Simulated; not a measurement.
LiF:
```
CELL_PARAMETERS angstrom
      3.08643     0.00000     0.00000
     -1.54322     2.67293     0.00000
      0.00000     0.00000    26.00000
ATOMIC_POSITIONS crystal
  Li 0.33333 0.66667 0.50000
  F  0.66667 0.33333 0.50000
```
Free-standing layer in the xy plane with vacuum along z and no interaction between images.

Relaxed with r²SCAN+D4. Special points in fractions of this cell's reciprocal vectors: Γ (0.000, 0.000, 0.000); M (0.500, 0.000, 0.000); K (0.333, 0.333, 0.000).

Task: List the band energies nearest the valence-band maximum at these points for the unnamed program at the r²SCAN+D4 level (PAW).

Result: In eV from the valence-band maximum; about four levels below and three above (degenerate sets whole), none deeper than 8.9 eV; … stands for higher levels left out; points with the same levels are listed once.

| k | below | above |
|---|---|---|
| Γ | -0.61 -0.12 -0.12 | 7.71 … |
| M | -1.12 -0.53 -0.07 | … |
| K | -1.39 -0.44 0.00 | … |

Space group P-6m2 (flat honeycomb). The layer was typed in or built on a layer type; whether it exists free-standing was not checked. It is flat by the symmetry kept. Symmetry was held in the r²SCAN+D4 relaxation; whether a distortion lowers the energy is not shown.

Potentials: the later of the program's two PAW sets.
